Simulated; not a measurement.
# AcTe (zincblende structure)

The computed numbers are results of r²SCAN, scalar-relativistic (no spin polarisation) in a plane-wave PAW code at 600 eV, 8×8×8 k-mesh, Gaussian smearing of 0.05 eV; PAW files: the program's generated set soft_2.

```cif
data_structure
_symmetry_space_group_name_H-M 'F-43m'
_symmetry_Int_Tables_number 216
_cell_length_a 7.4727
_cell_length_b 7.4727
_cell_length_c 7.4727
_cell_angle_alpha 90.000
_cell_angle_beta 90.000
_cell_angle_gamma 90.000
_cell_volume 417.28
loop_
_atom_site_label
_atom_site_type_symbol
_atom_site_symmetry_multiplicity
_atom_site_Wyckoff_symbol
_atom_site_fract_x
_atom_site_fract_y
_atom_site_fract_z
_atom_site_occupancy
Ac1 Ac 4 a 0.00000 0.00000 0.00000 1
Te1 Te 4 d 0.25000 0.25000 0.75000 1
```

The structure was built from a prototype; whether the compound forms in it isn't claimed.

The cell above was scaled in volume, its shape and atoms being fixed by the lattice's symmetry. Energies are counted from the cell above.

Cell and atoms are those of this level's equilibrium.

| V (Å³/atom) | ΔE (meV/atom) | P from the stress (GPa) |
| --- | --- | --- |
| 50.073 | 9.41 | 1.50 |
| 51.117 | 2.26 | 0.71 |
| 52.160 | 0.00 | 0.00 |
| 53.203 | 2.15 | -0.65 |
| 54.246 | 8.29 | -1.23 |
| 55.811 | 24.13 | -1.99 |

Q: Do the energies and the pressures agree? Compare −ΔE/ΔV between neighbouring points (1 meV/Å³ = 0.1602 GPa) with the mean of their pressures.

A: 
| interval (Å³/atom) | −ΔE/ΔV (GPa) | mean P (GPa) |
| --- | --- | --- |
| 50.07 to 51.12 | 1.1 | 1.1 |
| 51.12 to 52.16 | 0.3 | 0.4 |
| 52.16 to 53.20 | -0.3 | -0.3 |
| 53.20 to 54.25 | -0.9 | -0.9 |
| 54.25 to 55.81 | -1.6 | -1.6 |
They differ by 0.01 GPa at most.

Q: What do the two routes give for V0, B0 and B0′?

A: A third-order Birch–Murnaghan fit of the energies: V0 = 52.16 Å³/atom, B0 = 34 GPa, B0′ = 4.1. A polynomial of P in ln V, with B = −dP/d ln V at P = 0: V0 = 52.16 Å³/atom, B0 = 34 GPa, B0′ = 4.1.

B0·V0 = 33.9 GPa × 52.16 Å³ = 11.03 eV/atom sets the scale: near the minimum ΔE ≈ ½ B0 V0 x², with x = V/V0 − 1, and a pressure of 0.3 GPa squeezes the volume by about 1 %. At the ends of the curve: x = −4.0 % predicts 8.8 meV/atom and the run gives 9.4; x = +7.0 % predicts 27.1 meV/atom and the run gives 24.1. The curve is steeper than the parabola on the compressed side and flatter on the expanded side: the bulk modulus rises with pressure.

Scalar-relativistic only: spin–orbit splittings of the heavy atoms' levels are missing. The cell is a metal with an odd number of electrons, and spin polarisation wasn't tried.

Time and hardware: 6 of the runs behind this (r2SCAN single point; inputs of 2 atoms) took 11 to 72 s of wall time each (median 13 s), on 2 threads (processor not recorded). The program was a development build.
